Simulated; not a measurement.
## Does relaxation matter for the field gradients of CdSe with Cs replacing Cd?

Start: a supercell of CdSe (wurtzite type, P6_3mc) built from a COD entry (the entry's cell lengths or inner coordinates differ somewhat from later room-temperature determinations), with all atoms left at the host's positions.

Space group P3m1 (No. 156); a = 8.6000, c = 14.0400 Å, γ = 120.00°.

```csv
site,Wyckoff,site symmetry,x,y,z
Cs,1a,3m.,0.0000,0.0000,0.0000
Cd2,1a,3m.,0.0000,0.0000,0.5000
Cd3,3d,.m.,0.0000,0.5000,0.0000
Cd4,3d,.m.,0.0000,0.5000,0.5000
Cd9,3d,.m.,0.1667,0.8333,0.2500
Cd10,3d,.m.,0.1667,0.8333,0.7500
Cd15,1c,3m.,0.6667,0.3333,0.2500
Cd16,1c,3m.,0.6667,0.3333,0.7500
Se17,1a,3m.,0.0000,0.0000,0.1925
Se18,1a,3m.,0.0000,0.0000,0.6925
Se19,3d,.m.,0.0000,0.5000,0.1925
Se20,3d,.m.,0.0000,0.5000,0.6925
Se25,3d,.m.,0.1667,0.8333,0.4425
Se26,3d,.m.,0.1667,0.8333,0.9425
Se31,1c,3m.,0.6667,0.3333,0.4425
Se32,1c,3m.,0.6667,0.3333,0.9425
```

One atom of each set is listed.

Method: Kohn–Sham DFT, PBE, plane waves and PAW, scalar-relativistic, 420 eV cutoff, Γ-centred 3×3×2 k-points, Fermi–Dirac smearing 0.01 eV, cell charge -1.

The largest force at the start is 4.3 eV/Å. Relaxing the ions at fixed cell moves them by 1.273 Å at most (atom 17, Se) and 0.360 Å rms.

| site | moved (Å) | first shell before | first shell after | V_zz before (10²¹ V/m²) | η before |
| --- | --- | --- | --- | --- | --- |
| Cs | 0.875 | 4 Se at 2.61–2.70 Å | 4 Se at 3.10–3.15 Å | -1.53 | 0.00 |
| Cd2 | 0.270 | 4 Se at 2.61–2.70 Å | 5 Se at 2.67–2.78 Å | 2.76 | 0.00 |
| Cd3 | 0.293 | 4 Se at 2.61–2.70 Å | 4 Se at 2.57–2.74 Å | 4.75 | 0.14 |
| Cd4 | 0.172 | 4 Se at 2.61–2.70 Å | 4 Se at 2.59–2.62 Å | 2.48 | 0.05 |
| Cd9 | 0.269 | 4 Se at 2.61–2.70 Å | 4 Se at 2.63–2.66 Å | 3.58 | 0.52 |
| Cd10 | 0.194 | 4 Se at 2.61–2.70 Å | 4 Se at 2.59–2.63 Å | 1.58 | 0.36 |
| Cd15 | 0.292 | 4 Se at 2.61–2.70 Å | 4 Se at 2.65–2.69 Å | 3.40 | 0.00 |
| Cd16 | 0.330 | 4 Se at 2.61–2.70 Å | 4 Se at 2.60–2.64 Å | 2.67 | 0.00 |
| Se17 | 1.273 | 3 Cd at 2.61 Å, 1 Cs at 2.70 Å | 4 Cd at 2.66–2.78 Å, 1 Cs at 3.10 Å | -19.85 | 0.00 |
| Se19 | 0.206 | 4 Cd at 2.61–2.70 Å | 4 Cd at 2.65–2.74 Å | -2.67 | 0.38 |
| Se20 | 0.119 | 4 Cd at 2.61–2.70 Å | 4 Cd at 2.59–2.64 Å | -1.60 | 0.43 |
| Se25 | 0.211 | 4 Cd at 2.61–2.70 Å | 4 Cd at 2.60–2.67 Å | -2.99 | 0.13 |
| Se26 | 0.309 | 3 Cd at 2.61–2.70 Å, 1 Cs at 2.61 Å | 3 Cd at 2.57–2.59 Å; also 1 Cs at 3.15 Å | -19.17 | 0.02 |
| Se31 | 0.301 | 4 Cd at 2.61–2.70 Å | 4 Cd at 2.62–2.69 Å | -2.03 | 0.00 |
| Se32 | 0.223 | 4 Cd at 2.61–2.70 Å | 4 Cd at 2.60–2.68 Å | 0.50 | 0.00 |

**Question.** What are V_zz and η after the relaxation?

**Answer.** 

```csv
site,V_zz after,η after,change of V_zz
Cs,-15.96,0.00,-14.43
Cd2,-3.06,0.00,-5.82
Cd3,9.26,0.62,+4.51
Cd4,2.28,0.51,–
Cd9,-5.45,0.40,-9.03
Cd10,2.42,0.68,+0.84
Cd15,4.50,0.00,+1.10
Cd16,-5.35,0.00,-8.02
Se17,-17.25,0.00,+2.60
Se19,2.94,0.46,–
Se20,1.94,0.87,–
Se25,-8.00,0.28,–
Se26,-19.12,0.08,+0.05
Se31,3.30,0.00,+5.33
Se32,1.93,0.00,+1.43
```

The largest change of V_zz along a kept axis is on Cs, from -1.53 to -15.96. Small gradients that grow severalfold: Se32 (0.50 to 1.93). In per cent, |V_zz| changes by +32 to +95 on Cd, -13 to 0 on Se (all sites that start above 2, bar those whose gradient vanishes or changes sign or whose main axis turns by over 40°). Where |V_zz| stays above 0.1 and the axes keep their order, η moves most on Cd10, from 0.36 to 0.68. On Cd3 V_xx and V_yy change places (or their axes turn by over 50°), so the two values of η hide a larger change. V_zz changes sign on Cd9 (axis turned by 35°), Cd2 (same axis), Cd16 (same axis), Se31 (same axis). On Se25, Se19, Cd4, Se20 the largest principal value lies along another axis in the second run, so the two V_zz can't be compared directly. The table leaves out 1 of the 16 sites, with |V_zz| up to 3.01; their tensors move by 2.05 at most along any direction. The statements above cover all sites. The electronic state changes along with the positions (a gap opens), so the changes aren't those of geometry alone. The host's own positions weren't relaxed first, so part of the change far from the defect can be the host's relaxation.

The defect repeats with the cell of 32 atoms, so it feels its images: sites between two images don't show the values beside a lone defect, and zeros or small values of η there can come from the images' arrangement. Cd and Se carry a gradient in the pure host already, so the values there aren't the defect's effect alone. A uniform background compensates the cell's charge. Without spin–orbit coupling (the program notes it for Cd and Cs) the gradients can shift by some per cent, and by up to a factor of two, as the program warns.
Before: The run isn't spin-polarised, and a state with spin may lie lower. The defect cell has no gap above 0.1 eV on its mesh, so the values can hang on the smearing and the k-mesh. The cell keeps the host's lattice, where the PBE pressure is 6 GPa (in a charged cell this depends on the convention for the mean potential). The neighbours have not yet relaxed around the defect (largest force 4.3 eV/Å), so the values at and beside it are those of a strained start, not of the defect in a real crystal.
After: The relaxation keeps the site symmetry 3m of the start, so the impurity can move only along its axis; a start off the site could end lower.

Of two timed runs behind this (inputs of 32 atoms), the shorter took 54 s of wall time and the longer 5 min, on 4 threads of Intel Xeon 6975P-C (Granite Rapids). Launch command: `dft run input.yaml --threads 4 --pin off --max-ram 8192MiB --backend cpu --events-out ev --progress --plain --runs-dir out`. The machines were shared, so the times are rough. The program was a development build.
